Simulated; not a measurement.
Data:

InGaN₂:
```cif
data_GaInN2
_chemical_formula_sum 'In1 Ga1 N2'
_space_group_name_H-M_alt 'P3m1'
_space_group_IT_number 156
_space_group_name_Hall 'P 3 -2"'
_cell_length_a 3.35353
_cell_length_b 3.35353
_cell_length_c 5.49962
_cell_angle_alpha 90.000
_cell_angle_beta 90.000
_cell_angle_gamma 120.000
loop_
_atom_site_label
_atom_site_type_symbol
_atom_site_symmetry_multiplicity
_atom_site_Wyckoff_symbol
_atom_site_fract_x
_atom_site_fract_y
_atom_site_fract_z
_atom_site_occupancy
In1 In 1 a 0.00000 0.00000 0.99711 1
Ga1 Ga 1 c 0.66667 0.33333 0.49592 1
N1 N 1 c 0.66667 0.33333 0.14601 1
N2 N 1 a 0.00000 0.00000 0.60256 1
```

This is the PBEsol-relaxed structure.

**Question.** All from PBEsol (plane waves, PAW), unless another level is named. Predict the Born charges (a third of the trace).

**Answer.** In +2.82, Ga +2.76, N -2.81 to -2.77 e.

**Question.** Give the electronic dielectric constant ε∞ (DFPT).

**Answer.** 8.52 (xx = yy), 8.20 (zz).

The workflow started from a Materials Project entry (that database holds measured and hypothetical structures alike); the Crystallography Open Database copy checked does not list it. With In and Ga taken as one species the cell is close to wurtzite, of the higher symmetry P6_3mc, so it may be an ordered model of a mixed-site phase. Its standing as an ambient phase is unchecked. The PBEsol relaxation kept the symmetry of its start; of distortions, only those at the zone centre were tested. Spin–orbit coupling is left out wherever it is not named.

Potentials: the later of the program's two PAW sets.
